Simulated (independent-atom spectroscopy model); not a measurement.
X-ray reflectivity of AlN / Si

Calculated: specular X-ray reflectivity by Parratt recursion with Névot-Croce roughness and Henke factors; no beam divergence or background; θ is the grazing angle of incidence, not 2θ. Photon energy 8047.8 eV; layers from the top.

```
layer  density (g/cm³)  thickness (nm)  roughness of its top (nm)
  AlN             2.93            6.76                       0.14
   Si             2.33       substrate                       0.45
```

```
θ (°)  log₁₀ R
  0.1    -0.01
 0.15    -0.01
  0.2    -0.02
 0.25    -0.62
  0.3    -1.07
 0.35    -1.39
  0.4    -1.68
 0.45    -1.96
  0.5    -2.23
 0.55    -2.50
  0.6    -2.76
 0.65    -2.98
  0.7    -3.14
 0.75    -3.23
  0.8    -3.28
 0.85    -3.31
  0.9    -3.36
 0.95    -3.42
    1    -3.50
 1.05    -3.60
  1.1    -3.72
 1.15    -3.85
  1.2    -3.99
 1.25    -4.12
  1.3    -4.23
 1.35    -4.29
  1.4    -4.32
 1.45    -4.33
  1.5    -4.34
 1.55    -4.36
  1.6    -4.40
 1.65    -4.45
  1.7    -4.52
 1.75    -4.60
  1.8    -4.69
 1.85    -4.78
  1.9    -4.87
 1.95    -4.93
    2    -4.98
 2.05    -5.00
  2.1    -5.01
 2.15    -5.02
  2.2    -5.04
 2.25    -5.07
  2.3    -5.11
 2.35    -5.16
  2.4    -5.22
 2.45    -5.28
  2.5    -5.35
 2.55    -5.41
  2.6    -5.45
 2.65    -5.49
  2.7    -5.51
 2.75    -5.53
  2.8    -5.55
 2.85    -5.57
  2.9    -5.59
 2.95    -5.63
    3    -5.67
 3.05    -5.71
```

The reflectivity stays below one half from 0.25° on. Away from its ends the grid shows no minima deeper than 0.02 in log₁₀ R, and log₁₀ R is -5.7 at 3.05°.
